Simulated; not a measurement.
LiNbO3:
```
LiNbO3
1.0
    2.59221     1.49661     4.56282
   -2.59221     1.49661     4.56282
    0.00000    -2.99322     4.56282
Li Nb O
2 2 6
Cartesian
  0.00000   0.00000  10.26634
  0.00000   0.00000   3.42211
  0.00000   0.00000   0.00000
  0.00000   0.00000   6.84423
 -0.63014   1.49661   7.98493
  0.63014  -1.49661   5.70352
 -0.98103  -1.29403   7.98493
  0.98103   1.29403   5.70352
  1.61118  -0.20259   7.98493
 -1.61118   0.20259   5.70352
```

Relaxed with r²SCAN. Special points in fractions of this cell's reciprocal vectors: Γ (0.000, 0.000, 0.000); T (0.500, 0.500, 0.500); H2 (0.762, 0.238, 0.500); H0 (0.500, -0.238, 0.238); L (0.500, 0.000, 0.000); S0 (0.369, -0.369, 0.000); S2 (0.631, 0.000, 0.369); F (0.500, 0.000, 0.500).

Problem. List the band energies nearest the valence-band maximum at these points for DFT-r²SCAN with spin–orbit coupling with PAW potentials.

Solution. In eV from the valence-band maximum; about four levels below and three above (degenerate sets whole), none deeper than 8.9 eV; points with the same levels are listed once.

| k | below | above |
|---|---|---|
| Γ | -0.21 -0.21 -0.06 -0.06 | 2.99 2.99 3.04 3.04 |
| T | -0.30 -0.30 -0.30 -0.30 | 4.64 4.64 4.64 4.64 |
| H2 | -0.36 -0.36 -0.36 -0.36 | 3.90 3.90 3.94 3.94 |
| L | -0.23 -0.23 -0.23 -0.23 | 4.58 4.58 4.58 4.58 |
| S0 | -0.43 -0.43 -0.19 -0.19 | 3.54 3.54 4.15 4.15 |
| F | -0.31 -0.31 -0.28 -0.28 | 2.97 2.97 4.04 4.04 |

Space group R-3c. The workflow started from a Materials Project entry (that database holds measured and hypothetical structures alike); the Crystallography Open Database files this formula in space group No. 167, but the cells were not matched. It is not the phase usual at ambient conditions (space group No. 161). The cell was relaxed with r²SCAN under the symmetry of its start; whether a distortion lowers the energy is not shown. No spin polarisation was allowed.

Potentials: the later of the program's two PAW sets.
